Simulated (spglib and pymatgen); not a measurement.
Space group P3₁21 (No. 152); a = 4.6673 Å, b = 4.6673 Å, c = 5.1828 Å, α = 90.00°, β = 90.00°, γ = 120.00°

```tsv
atom	site	symmetry	x	y	z
Be	3a	.2.	0.5342	0.5342	0.0000
F	6c	1	0.4112	0.2773	0.2223
```

Problem. Decompose the zone-centre vibrations into irreducible representations and say which are IR or Raman active.

Solution. Point group 32, 9 atoms in the primitive cell, 27 modes. Γ = 4A1 + 5A2 + 9E. Acoustic: A2 + E. IR active: 4A2 + 8E. Raman active: 4A1 + 8E. Silent: none. (Labels as in phonopy's character tables, standard setting.)

The structure is the DFT-relaxed one (GGA, GGA+U or r2SCAN) of Materials Project entry mp-15951. By spglib and pymatgen, symprec 0.01 Å.
